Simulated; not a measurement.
SnSe in a hypothetical structure, relaxed from an MnP-type start (not the known GeS-type phase, which is also Pnma):
```xyz
8
Lattice="8.6822 0.0000 0.0000 0.0000 4.0769 0.0000 0.0000 0.0000 6.4064" Properties=species:S:1:pos:R:3 pbc="T T T"
Sn     4.2770     1.0192     4.6921
Sn     8.6181     1.0192     4.9175
Sn     4.4052     3.0577     1.7143
Sn     0.0641     3.0577     1.4889
Se     5.8925     1.0192     0.5871
Se     1.5514     1.0192     2.6161
Se     2.7897     3.0577     5.8193
Se     7.1308     3.0577     3.7903
```

Relaxed with r²SCAN. Special points in fractions of this cell's reciprocal vectors: Γ (0.000, 0.000, 0.000); X (0.500, 0.000, 0.000); S (0.500, 0.500, 0.000); Y (0.000, 0.500, 0.000); Z (0.000, 0.000, 0.500); U (0.500, 0.000, 0.500); R (0.500, 0.500, 0.500); T (0.000, 0.500, 0.500).

### Question
List the band energies nearest the valence-band maximum at these points for DFT-r²SCAN with spin–orbit coupling with PAW potentials.

### Answer
In eV from the valence-band maximum; about four levels below and three above (degenerate sets whole), none deeper than 8.9 eV; points with the same levels are listed once.

| k | below | above |
|---|---|---|
| Γ | -0.49 -0.49 -0.05 -0.05 | 1.72 1.72 2.17 2.17 |
| X | -0.14 -0.14 -0.14 -0.14 | 1.36 1.36 1.36 1.36 |
| S | -1.88 -1.88 -1.88 -1.88 -1.88 -1.88 -1.88 -1.88 | 1.28 1.28 1.28 1.28 |
| Y | -1.36 -1.36 -1.36 -1.36 | 2.38 2.38 2.38 2.38 |
| Z | -0.74 -0.74 -0.74 -0.74 | 1.38 1.38 1.38 1.38 |
| U | -0.88 -0.88 -0.88 -0.88 | 1.44 1.44 1.44 1.44 |
| R | -1.35 -1.35 -1.35 -1.35 | 2.46 2.46 2.46 2.46 |
| T | -0.82 -0.82 -0.82 -0.82 | 0.92 0.92 0.92 0.92 |

Space group Pnma. The cell was relaxed with r²SCAN under the symmetry of its start. The volume moved by 45 % from the start of the relaxation.

Potentials: the later of the program's two PAW sets.
